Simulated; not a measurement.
A bilayer cut from bulk CdI$_{2}$ (CdI2 type), in the bulk's stacking and in-plane cell, with 15 Å of vacuum. The upper layer (atoms 4 to 6) slides over the lower.

```xyz
6
Lattice="4.2423 0.0000 0.0000 2.1211 3.6739 0.0000 0.0000 0.0000 25.2856" Properties=species:S:1:pos:R:3 pbc="T T T"
I      4.2423     2.4493     7.4764
Cd     0.0000     0.0000     9.2162
I      2.1211     1.2246    10.9496
I      4.2423     2.4493    14.3360
Cd     0.0000     0.0000    16.0694
I      2.1211     1.2246    17.8092
```

In-plane vectors a = (4.242, 0.000) Å, b = (2.121, 3.674) Å, area 15.59 Å². The shift is x·a + y·b, and the map repeats with period 1 in x and y. Atoms relax along the normal only. γ = [E(shift) − E(0)] / area.

Level of theory: PBE-D3(BJ) (plane waves to 420 eV, PAW, scalar-relativistic). k mesh 9×9×1 (Γ-centred), Fermi-Dirac smearing 0.05 eV. Energies are extrapolated to zero smearing. CdI2 was relaxed with its symmetry unable to fall. Spin-orbit coupling is left out, though I is heavy. The PAW data are the program's earlier set. The last digit holds for this mesh only.

Changes of γ (mJ/m²) from the point x = 0.000, y = 0.000 when one coordinate moves alone (two changes are said to add if the coupling is within 5 % of the smaller one, nearly so within 20 %):

```tsv
point	change
x = 0.167, y = 0.000	19.5
x = 0.333, y = 0.000	44.8
x = 0.500, y = 0.000	53.5
x = 0.667, y = 0.000	44.8
x = 0.833, y = 0.000	19.5
x = 0.000, y = 0.167	19.5
x = 0.000, y = 0.333	44.8
x = 0.000, y = 0.500	53.5
x = 0.000, y = 0.667	44.8
x = 0.000, y = 0.833	19.5
```

**Question.** Do the two effects add at x = 0.667, y = 0.500? Give the computed change.

**Answer.** The sum of the single changes is 44.8 + (53.5) = 98.3; the calculation gives 69.9, so the coupling contributes -28.4 (over 20 % of the smaller single change, not additive).

**Question.** Do the two effects add at x = 0.167, y = 0.500? Give the computed change.

**Answer.** The sum of the single changes is 19.5 + (53.5) = 73.0; the calculation gives 22.0, so the coupling contributes -51.0 (over 20 % of the smaller single change, not additive).

(The slope of γ gives the shear force per area between the displaced halves; near zero shift its curvature is an elastic stiffness.)
